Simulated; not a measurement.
Cl (molecular I2 type), relaxed with PBE (plane waves, PAW): a = 7.9887 Å, b = 4.2933 Å, c = 8.3353 Å, α = β = γ = 90.00°.

| Property | Result |
|---|---|
| gap (eV) | 2.30 |

Problem. The same phase is relaxed and computed with r²SCAN+D4 in the same code. What are the cell and these values now?

Solution. a = 6.3748 Å, b = 4.0712 Å, c = 8.1950 Å, α = β = γ = 90.00°.

* **gap (eV)**: 2.62

Relaxed far from the usual cell of the phase: Cl, molecular I2 type with PBE. Gas or liquid at ambient conditions: Cl, molecular I2 type. Weakly bound layers, chains or molecules computed without a dispersion correction, so cells and soft constants are ill determined: Cl, molecular I2 type with PBE. All cells were relaxed under the symmetry of their starts (and spin orders); stability against distortions was not tested throughout.

Potentials: the later of the program's two PAW sets.

The program is a plane-wave DFT code.
